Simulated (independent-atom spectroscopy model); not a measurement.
# X-ray reflectivity of TiN / SiO₂

Simulated: specular X-ray reflectivity by Parratt recursion with Névot-Croce roughness and Henke factors; no beam divergence or background; θ is the grazing angle of incidence, not 2θ. Photon energy 8047.8 eV; layers from the top.

```tsv
layer	density (g/cm³)	thickness (nm)	roughness of its top (nm)
TiN	5.19	30.4	0.11
SiO₂	2.2	substrate	0.39
```

(θ (°), log₁₀ R): (0.080, -0.01), (0.110, -0.02), (0.140, -0.03), (0.170, -0.03), (0.200, -0.04), (0.230, -0.06), (0.260, -0.08), (0.290, -0.12), (0.320, -0.25), (0.350, -0.96), (0.380, -0.83), (0.410, -1.21), (0.440, -1.80), (0.470, -1.40), (0.500, -1.52), (0.530, -2.18), (0.560, -2.16), (0.590, -1.84), (0.620, -1.99), (0.650, -2.58), (0.680, -2.65), (0.710, -2.25), (0.740, -2.28), (0.770, -2.71), (0.800, -3.18), (0.830, -2.69), (0.860, -2.54), (0.890, -2.77), (0.920, -3.37), (0.950, -3.21), (0.980, -2.85), (1.010, -2.88), (1.040, -3.26), (1.070, -3.72), (1.100, -3.27), (1.130, -3.07), (1.160, -3.22), (1.190, -3.71), (1.220, -3.80), (1.250, -3.38)

The reflectivity stays below one half from 0.35° on. Away from its ends the grid shows 8 minima deeper than 0.02 in log₁₀ R, and log₁₀ R is -3.4 at 1.25°.
